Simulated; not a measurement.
B2O3:
```
B2O3
1.0
    4.28947     0.00000     0.00000
   -2.14473     3.71479     0.00000
    0.00000     0.00000     8.05249
B O
6 9
Direct
  0.75738   0.60456   0.77349
  0.39544   0.15282   0.10682
  0.84718   0.24262   0.44016
  0.60456   0.75738   0.22651
  0.15282   0.39544   0.89318
  0.24262   0.84718   0.55984
  0.16297   0.56128   0.45838
  0.43872   0.60168   0.79171
  0.39832   0.83703   0.12504
  0.56128   0.16297   0.54162
  0.60168   0.43872   0.20829
  0.83703   0.39832   0.87496
  0.00000   0.85259   0.66667
  0.14741   0.14741   0.00000
  0.85259   0.00000   0.33333
```

Relaxed with LDA. Special points in fractions of this cell's reciprocal vectors: Γ (0.000, 0.000, 0.000); M (0.500, 0.000, 0.000); K (0.333, 0.333, 0.000); A (0.000, 0.000, 0.500); L (0.500, 0.000, 0.500); H (0.333, 0.333, 0.500).

Task: List the band energies nearest the valence-band maximum at these points for LDA (plane waves, PAW).

Result: In eV from the valence-band maximum; about four levels below and three above (degenerate sets whole), none deeper than 8.9 eV; points with the same levels are listed once.

| k | below | above |
|---|---|---|
| Γ | -0.59 -0.59 -0.26 -0.25 | 6.56 6.75 6.75 |
| M | -0.28 -0.26 -0.15 -0.06 | 6.78 7.88 8.31 |
| K | -0.39 -0.39 -0.16 -0.16 -0.15 | 7.32 7.32 8.63 |
| A | -0.55 -0.55 -0.30 -0.30 | 6.38 6.38 7.30 |
| L | -0.26 -0.18 -0.10 -0.04 | 6.70 7.94 8.58 |
| H | -0.46 -0.46 -0.43 -0.09 -0.09 | 6.99 8.05 8.05 |

Space group P3_121. The first step of the workflow began from a Materials Project structure, measured or hypothetical; the Crystallography Open Database files this formula in space group No. 152, but the cells were not matched. Whether it is the stable phase at ambient conditions was not checked. The cell was relaxed with LDA under the symmetry of its start; phonons on a q-mesh show no instability.

Potentials: the later of the program's two PAW sets.
